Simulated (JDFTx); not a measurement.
An input for JDFTx (a modified build) (ZrH2(110), CANDLE, water, 2 M NaF; bohr, hartree) and the course of its log:

```
lattice \
  6.2941512056 -0.7651243509 0.0000000000 \
  0.0000000000 6.2474734208 0.0000000000 \
  0.0000000000 0.0000000000 44.4085639287
coords-type Lattice
ion H -0.0000000000 0.5000000000 -0.1061370290 0
ion H 0.5000000000 0.0000000000 -0.1061370290 0
ion H 0.5000000000 0.0000000000 0.0000000000 0
ion H -0.0000000000 0.5000000000 0.0000000000 0
ion H -0.0000000000 0.5000000000 0.1061370290 0
ion H 0.5000000000 0.0000000000 0.1061370290 0
ion Zr 0.5000000000 0.5000000000 -0.1573189433 0
ion Zr 0.0000000000 0.0000000000 -0.0530685140 0
ion Zr 0.5000000000 0.5000000000 0.0530685140 0
ion Zr 0.0000000000 0.0000000000 0.1573189433 0
ion-species pseudo/h_pbe_v1.4.upf
ion-species pseudo/zr_pbe_v1.upf
elec-cutoff 20 100
elec-ex-corr gga-PBE
coulomb-interaction Slab 001
coulomb-truncation-embed 0 0 0
kpoint-folding 6 6 1
elec-smearing Fermi 0.01
elec-n-bands 42
target-mu -0.098856
electronic-scf nIterations 100 energyDiffThreshold 1e-07
fluid LinearPCM
pcm-variant CANDLE
fluid-solvent H2O
fluid-cation Na+ 2
fluid-anion F- 2
fluid-minimize nIterations 400 knormThreshold 1e-12
wavefunction read f0.wfns
elec-initial-eigenvals f0.eigenvals
elec-initial-fillings read f0.fillings
fluid-initial-state f0.fluidState
dump-name f0_u0.$VAR
dump End State Ecomponents EigStats BandEigs Forces ElecDensity IonicPositions Fillings Kpoints Dtot FluidDebug BoundCharge FluidDensity
```

```
[one cycle in 5 is shown, and the last three; fluid-solver lines are left out]
	FillingsUpdate:  mu: -0.098856000  nElectrons: 59.332096
SCF: Cycle:  0   G: -182.310980859455157   dG: +4.783e+00   |Residual|: 2.405e-01   |deigs|: 9.142e-06
	FillingsUpdate:  mu: -0.098856000  nElectrons: 56.938551
SCF: Cycle:  5   G: -185.922884508366536   dG: +8.250e-01   |Residual|: 1.145e-01   |deigs|: 7.369e-03
	FillingsUpdate:  mu: -0.098856000  nElectrons: 71.344788
SCF: Cycle: 10   G: -125.469233793575938   dG: +7.360e+00   |Residual|: 8.626e-01   |deigs|: 5.637e-03
	FillingsUpdate:  mu: -0.098856000  nElectrons: 55.759737
SCF: Cycle: 15   G: -186.778207987055367   dG: +2.587e-01   |Residual|: 8.810e-02   |deigs|: 4.535e-03
	FillingsUpdate:  mu: -0.098856000  nElectrons: 58.035580
SCF: Cycle: 20   G: -184.548493484957788   dG: +1.949e+00   |Residual|: 1.681e-01   |deigs|: 1.287e-02
	FillingsUpdate:  mu: -0.098856000  nElectrons: 58.969650
SCF: Cycle: 25   G: -183.032782666602571   dG: +1.194e+00   |Residual|: 2.191e-01   |deigs|: 4.523e-03
	FillingsUpdate:  mu: -0.098856000  nElectrons: 58.051567
SCF: Cycle: 30   G: -184.141107281704279   dG: +2.309e+00   |Residual|: 1.860e-01   |deigs|: 1.327e-02
	FillingsUpdate:  mu: -0.098856000  nElectrons: 57.975754
SCF: Cycle: 35   G: -184.157898972076225   dG: -8.216e-01   |Residual|: 1.807e-01   |deigs|: 3.109e-03
	FillingsUpdate:  mu: -0.098856000  nElectrons: 51.424025
SCF: Cycle: 40   G: -185.607319173138990   dG: -2.006e-01   |Residual|: 1.115e-01   |deigs|: 1.248e-03
	FillingsUpdate:  mu: -0.098856000  nElectrons: 52.051051
SCF: Cycle: 45   G: -186.236849103579544   dG: -5.366e-01   |Residual|: 8.199e-02   |deigs|: 3.606e-03
	FillingsUpdate:  mu: -0.098856000  nElectrons: 54.316950
SCF: Cycle: 50   G: -187.066293833225501   dG: -2.925e-02   |Residual|: 1.898e-02   |deigs|: 5.461e-03
	FillingsUpdate:  mu: -0.098856000  nElectrons: 53.089837
SCF: Cycle: 55   G: -186.982188722273378   dG: -1.304e-01   |Residual|: 2.862e-02   |deigs|: 2.211e-03
	FillingsUpdate:  mu: -0.098856000  nElectrons: 51.705625
SCF: Cycle: 60   G: -185.510719993423862   dG: +1.237e+00   |Residual|: 1.004e-01   |deigs|: 8.753e-03
	FillingsUpdate:  mu: -0.098856000  nElectrons: 52.222088
SCF: Cycle: 65   G: -186.699860803113353   dG: -9.146e-01   |Residual|: 5.828e-02   |deigs|: 8.060e-03
	FillingsUpdate:  mu: -0.098856000  nElectrons: 49.903326
SCF: Cycle: 70   G: -184.158053991537685   dG: +1.446e+00   |Residual|: 1.540e-01   |deigs|: 8.832e-03
	FillingsUpdate:  mu: -0.098856000  nElectrons: 84.000000
SCF: Cycle: 75   G: +707.558778246672318   dG: +8.911e+02   |Residual|: 7.182e+00   |deigs|: 4.515e+01
	FillingsUpdate:  mu: -0.098856000  nElectrons: 52.603196
SCF: Cycle: 80   G: -186.906551136995319   dG: -1.948e-02   |Residual|: 5.529e-02   |deigs|: 1.342e-02
	FillingsUpdate:  mu: -0.098856000  nElectrons: 53.457131
SCF: Cycle: 85   G: -187.073303470165087   dG: -1.488e-01   |Residual|: 1.962e-02   |deigs|: 9.291e-03
	FillingsUpdate:  mu: -0.098856000  nElectrons: 54.308975
SCF: Cycle: 90   G: -186.942416113735788   dG: +3.317e-03   |Residual|: 5.354e-02   |deigs|: 1.223e-03
	FillingsUpdate:  mu: -0.098856000  nElectrons: 52.915855
SCF: Cycle: 95   G: -187.044188207413157   dG: -2.985e-02   |Residual|: 3.186e-02   |deigs|: 8.433e-03
	FillingsUpdate:  mu: -0.098856000  nElectrons: 53.637734
SCF: Cycle: 97   G: -187.039404331837432   dG: +1.700e-02   |Residual|: 2.786e-02   |deigs|: 1.493e-03
	FillingsUpdate:  mu: -0.098856000  nElectrons: 53.473736
SCF: Cycle: 98   G: -187.058791691867697   dG: -1.939e-02   |Residual|: 2.247e-02   |deigs|: 1.294e-03
	FillingsUpdate:  mu: -0.098856000  nElectrons: 53.624289
SCF: Cycle: 99   G: -187.040677593284130   dG: +1.811e-02   |Residual|: 2.899e-02   |deigs|: 1.112e-03
SCF: None of the convergence criteria satisfied after 100 iterations.
IonicMinimize: Iter:   0  G: -187.040677593284130  |grad|_K:  0.000e+00
IonicMinimize: Converged (|grad|_K<1.000000e-04).
```

This run gave no converged result. The electronic loop ended without meeting its threshold, so the last energy, electron count and forces aren't results.
